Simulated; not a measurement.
## How far is this Zn5O from the hull?

Computed with DFT PBE, scalar-relativistic, plane waves, PAW. All cells share a 420 eV cutoff and Γ-centred k meshes spaced at most about 0.3 Å⁻¹ (about 0.25 or finer for metals, 2π included). No spin polarisation.

Formation energies are uncorrected and refer to the elements' standard structures at the same level (O₂ as a molecule).

These are static total energies at zero pressure.

The competitors are the elements and 3 reference phases of this chemical system (from databases or known types: Zn5O12, ZnO, ZnO2), relaxed at the same level; other known phases may be missing.

The candidate was reached from: LiMg5 type (P-6m2).

```
Zn O
1.0
     2.93381    0.00000    0.00000
    -1.46691    2.54076    0.00000
     0.00000    0.00000   11.14937
Zn O
5 1
Cartesian
  0.0000 0.0000 9.7790
  1.4669 0.8469 7.6818
  0.0000 0.0000 5.5747
  1.4669 0.8469 3.4676
  0.0000 0.0000 1.3704
  1.4669 0.8469 0.0000
```

Q: Where does it stand against these competitors?

A: Not stable. Its formation energy is -0.285 eV/atom. The lowest competing mixture at this composition is this:

```tsv
phase	space group	source	share of atoms	ΔE_f (eV/atom)
Zn	-	element	0.6667	-0.0039
ZnO	P6_3mc (No. 186)	COD	0.3333	-1.424
```

The lowest database cell of Zn (-0.0039) lies slightly below the reference, hence the non-zero entry.

The mixture lies at -0.477 eV/atom, and the candidate lies 192 meV/atom above it. The candidate matches no cell in the subsets of the Crystallography Open Database and the Materials Project at hand. It is metastable at best. Whether it is a true minimum wasn't tested by phonons.
